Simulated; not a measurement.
Si3N4 in space group Fd-3m (No. 227; Si on 16c, Si on 8b, N on 32e) is relaxed with the unnamed program at the PBEsol level (PAW). What lattice parameters of the conventional cell result?

a = 7.743 Å.

Give the free coordinates with the occupied sites.

In one choice of origin and axes:

```json
[
 {"atom": "Si", "site": "16c", "symmetry": ".-3m", "x": "0.1250", "y": "0.1250", "z": "0.1250"},
 {"atom": "Si", "site": "8b", "symmetry": "-43m", "x": "0.5000", "y": "0.5000", "z": "0.5000"},
 {"atom": "N", "site": "32e", "symmetry": ".3m", "x": "0.3675", "y": "0.3675", "z": "0.3675"}
]
```

Is it a metal or does it have a gap at this level?

A gap of 3.29 eV, indirect.

Symmetry was held in the PBEsol relaxation; phonons on a q-mesh show no instability.

Potentials: the earlier of the program's two PAW sets. The files were generated under PBE; for other functionals the program regenerates the frozen cores, and for LDA and PBEsol the local potential too.
